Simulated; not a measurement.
Two-dimensional Mo2N3, first-principles data

Mo2N3:
```xyz
5
Lattice="2.8818 0.0000 0.0000 -1.4409 2.4957 0.0000 0.0000 0.0000 37.0000" Properties=species:S:1:pos:R:3 pbc="T T F"
N      0.0000     1.6638    15.9479
Mo     0.0000     0.0000    17.0540
N      0.0000     1.6638    18.5000
Mo     0.0000     0.0000    19.9460
N      0.0000     1.6638    21.0521
```
The layer is periodic in x and y and isolated along z.

Method: DFT-r²SCAN+D4 with PAW potentials. Lattice and atoms are relaxed at this level; other levels are named.

Structure:

In-plane lattice: a = 2.882 Å
Distance between the outermost nuclei: 5.10 Å

Electronic structure:

- Electronic character = metallic
- Work function = 7.17 eV
- Gap with spin–orbit coupling = none

Space group P-6m2 (prismatic M2X3-type). The layer was typed in or built on a layer type; whether it exists free-standing was not checked. The r²SCAN+D4 relaxation kept the symmetry of its start; its stability against distortions is not shown here. The workflow began spin-polarised and lost its moments. Scalar-relativistic: spin–orbit coupling is off unless named, which matters more the heavier the elements.

Potentials: the later of the program's two PAW sets.
